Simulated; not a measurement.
MgCN₂ in space group R-3m (No. 166; Mg on 3a, C on 3b, N on 6c) under volume change, PBEsol (plane waves, PAW), shape and atoms relaxed at each volume.

| V (Å³/atom) | E − E(relaxed) (meV/atom) | P (GPa) | gap on the k-mesh (eV) |
|---|---|---|---|
| 9.881 | 29.9 | 10.65 | 3.46 |
| 10.206 | 12.6 | 6.53 | 3.54 |
| 10.532 | 3.0 | 2.99 | 3.61 |
| 10.858 | 0.0 | 0.00 | 3.67 |
| 11.184 | 2.7 | -2.56 | 3.71 |
| 11.509 | 10.2 | -4.76 | 3.75 |
| 11.835 | 21.8 | -6.62 | 3.77 |

### Question
What does a third-order Birch–Murnaghan fit give for V₀, B₀ and B′?

### Answer
V₀ = 10.86 Å³/atom, B₀ = 92.4 GPa, B′ = 4.3.

### Question
How does the gap respond to pressure near equilibrium?

### Answer
dE_g/d ln V ≈ 1.7 eV, so dE_g/dP = −(dE_g/d ln V)/B₀ ≈ -19 meV/GPa (for the gap sampled on this mesh).

The first step of the workflow began from a Materials Project structure, measured or hypothetical; the Crystallography Open Database copy checked does not list it. Its standing as an ambient phase is unchecked. The PBEsol relaxation kept the symmetry of its start; of distortions, only those at the zone centre were tested.

Potentials: the later of the program's two PAW sets.
